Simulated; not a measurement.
A run. Input:

Input:
```yaml
crystal:
  lattice:
    - [0.0, 3.2716032615, 3.2716032615]
    - [3.2716032615, 0.0, 3.2716032615]
    - [3.2716032615, 3.2716032615, 0.0]
  atoms:
    - { symbol: S, position: [0.25, 0.25, 0.25] }
    - { symbol: Pb, position: [0.0, 0.0, 0.0] }
kpoints:
  mp_grid: { grid: [7, 7, 7] }
  band_path:
    path:
      - [[0.0, 0.0, 0.0], [0.5, 0.0, 0.5], [0.625, 0.25, 0.625]]  # Γ-X-U
      - [[0.375, 0.375, 0.75], [0.0, 0.0, 0.0], [0.5, 0.5, 0.5], [0.5, 0.25, 0.75], [0.5, 0.0, 0.5]]  # K-Γ-L-W-X
      - [VBM, CBM]
    npoints: 18
basis: { xc_grid: 2 }
hamiltonian:
  xc: pbesol
  pseudopotentials: { kind: paw }
scf:
  n_extra_bands: 8
  convergence: { dr2_threshold: 0.0000000001 }
  occupations: { method: fixed }
checkpoint: { write: static.run }
output:
  forces: true
  stress: true
  eigenvalues: true
  cutoff_correction: 700 eV
  dos:
    e_range: [-15.0, 12.0]
    de: 0.05
    nscf_kmesh: { grid: [11, 11, 11] }
    projected: { site_lists: { cell: [Pb, S] } }
```

Output (shortened):

```
Pseudopotential: S, paw, valence charge 6
Pseudopotential: Pb, paw, valence charge 14
Functional definition: PBEsol
Crystal: 2 atoms, lattice volume = 70.034 Å³
Basis set: ecut = 420 eV, 1363 PW (Γ), exchange–correlation on 64×64×64 points (8 copies of the dense FFT grid, shifted against one another)
Bands: 18, of which v1, the nominal top of the filled ones, is band 10 counted from 1 (9 counted from 0)
Symmetry: 24 space group operations
Space group: F-43m (ITA 216), of the structure as read, at distance tolerance 4.1e-5 Å
k-points: 20 of 343 (time reversal used)
SCF iter   1: F=—  HF=-12640.400782 eV  |F-HF|=—  |Δ(HF+E_count)|=         —  Δρ=1.92e-3  dr2=2.89e-3  ethr=1.77e-3  ⟨swp⟩=5.1  Hψ=1631  notcnv=0  defer=106
preconditioner: auto → none
SCF iter   2: F=—  HF=-12640.399238 eV  |F-HF|=—  |Δ(HF+E_count)|=   1.54e-3  Δρ=9.12e-4  dr2=7.06e-4  ethr=1.45e-5  ⟨swp⟩=2.0  Hψ=668  notcnv=0  defer=114
SCF iter   3: F=—  HF=-12640.399359 eV  |F-HF|=—  |Δ(HF+E_count)|=   1.20e-4  Δρ=3.96e-4  dr2=1.35e-4  ethr=3.53e-6  ⟨swp⟩=3.0  Hψ=551  notcnv=0  defer=114
SCF iter   4: F=—  HF=-12640.399456 eV  |F-HF|=—  |Δ(HF+E_count)|=   9.70e-5  Δρ=7.72e-5  dr2=5.78e-6  ethr=6.77e-7  ⟨swp⟩=2.0  Hψ=406  notcnv=0  defer=114
SCF iter   5: F=—  HF=-12640.399464 eV  |F-HF|=—  |Δ(HF+E_count)|=   8.31e-6  Δρ=3.26e-5  dr2=7.74e-7  ethr=2.89e-8  ⟨swp⟩=2.0  Hψ=410  notcnv=0  defer=99
SCF iter   6: F=—  HF=-12640.399463 eV  |F-HF|=—  |Δ(HF+E_count)|=   1.39e-6  Δρ=7.01e-6  dr2=2.92e-8  ethr=3.87e-9  ⟨swp⟩=2.5  Hψ=460  notcnv=0  defer=83
SCF iter   7: F=—  HF=-12640.399463 eV  |F-HF|=—  |Δ(HF+E_count)|=   1.42e-8  Δρ=5.14e-7  dr2=1.93e-10  ethr=1.46e-10  ⟨swp⟩=2.2  Hψ=480  notcnv=0  defer=85
SCF iter   8: F=-12640.399463 eV  HF=-12640.399463 eV  |F-HF|=1.82e-12  |Δ(HF+E_count)|=  3.69e-10  Δρ=1.51e-7  dr2=1.33e-11  ethr=1.00e-12  ⟨swp⟩=11.3  Hψ=2317  notcnv=0
SCF 1 converged in 8 iterations: F = -12640.399463 eV  dr2 = 1.33e-11
NSCF: frozen V_eff on 16 k-points
NSCF: frozen V_eff on 16 k-points
NSCF: frozen V_eff on 16 k-points
NSCF: frozen V_eff on 15 k-points
NSCF: frozen V_eff on 3 k-points
NSCF: frozen V_eff on 6 k-points
NSCF: frozen V_eff on 6 k-points
NSCF: frozen V_eff on 6 k-points
NSCF: frozen V_eff on 6 k-points
NSCF: frozen V_eff on 129 k-points
NSCF: frozen V_eff on 56 k-points
SCF converged after 8 iterations
Free energy (F): -12640.399463 eV
Harris-Foulkes:  -12640.399463 eV  (|F-HF|=1.82e-12)
Internal energy: -12640.399463 eV  (E = F + TS)
E sigma→0 (E₀):  -12640.399463 eV
Estimated correction to a cutoff of 700 eV: -0.001105 eV
Fermi energy:    4.824390 eV
--- Per-component energies (eV) ---
  E_band       = -119.170502
  E_kinetic    = 392.985885
  E_local      = -1549.372098  (includes V_loc(G=0)·N_el)
  E_nonlocal   = 380.634449
  E_hartree    = 605.945744
  E_xc         = -314.897934
  E_vxc        = -219.482213  (∫ρ·V_xc dr)
  E_paw        = -10837.144613  (= ΣΔE_a)
  E_vpaw       = -335.828120  (= ΣTr[D̂ρ^β])
  E_aug_tail   = 0.000048  (compensation charges beyond the density's cutoff)
  E_ewald      = -1318.675010
  E_core_change = 0.124066  (= ΣΔE_core)
  E_smearing   =  0.000000  (= −TS)
  E_closure    = 0.000000  (closes the sum)
  Σ components = -12640.399463   (vs F -12640.399463, Δ=0.00e0)
  [band-id]    e_kinetic+e_local+e_nonlocal+2·e_hartree+e_vxc+e_vpaw+e_augmentation_tail = -119.170560   (vs E_band -119.170502, Δ=-5.80e-5)
--- Forces (eV/Å), atoms counted from 1 ---
  atom   1  S      0.00000000     0.00000000     0.00000000
  atom   2  Pb     0.00000000     0.00000000     0.00000000
  max |Σ_I F_I| component: 3.70e-16 eV/Å
--- Stress (GPa, compression-positive) ---
       -0.000040       0.000000       0.000000
        0.000000      -0.000040       0.000000
        0.000000       0.000000      -0.000040
  P = ⅓ Tr σ =  0.0000 GPa ( 0.000 kbar)
--- Band table (eV; the first three rows and the last of 20) ---
  k-point 0: bands = ["-11.6628", "-11.6628", "-11.6628", "-11.6178", "-11.6178", "-7.8314", "-0.9408", "3.1403", "3.1403", "3.1403", "7.3746", "7.3746", "7.3746", "10.1008", "13.4574", "13.4574", "14.4762", "14.4762"]
  k-point 1: bands = ["-11.6698", "-11.6599", "-11.6599", "-11.6176", "-11.6176", "-7.7096", "-1.3209", "3.0228", "3.0228", "3.2053", "7.1901", "7.5701", "7.5701", "11.0426", "12.8311", "12.8311", "13.9046", "15.7062"]
  k-point 2: bands = ["-11.6854", "-11.6544", "-11.6544", "-11.6160", "-11.6160", "-7.3983", "-2.1216", "2.7909", "2.7909", "3.1302", "7.5777", "7.9146", "7.9146", "11.8409", "12.6863", "12.6863", "14.3247", "16.8538"]
  k-point 19: bands = ["-11.7132", "-11.6451", "-11.6343", "-11.6217", "-11.6124", "-6.7434", "-3.2169", "1.4425", "1.9073", "4.8244", "7.2156", "8.0740", "9.8459", "10.7260", "13.5906", "14.1310", "15.2101", "16.7909"]
```

Cost: around 27 core-seconds (rough) on shared cores.

The start of the workflow was typed in or built on a structure type; neither database checked (COD, Materials Project) lists it. It is not the phase usual at ambient conditions (space group No. 225). The cell was relaxed with PBEsol under the symmetry of its start. At this level the phase is mechanically unstable. Scalar-relativistic: spin–orbit coupling is off unless named, which matters more the heavier the elements.

Potentials: the later of the program's two PAW sets.

The program is a plane-wave DFT code.
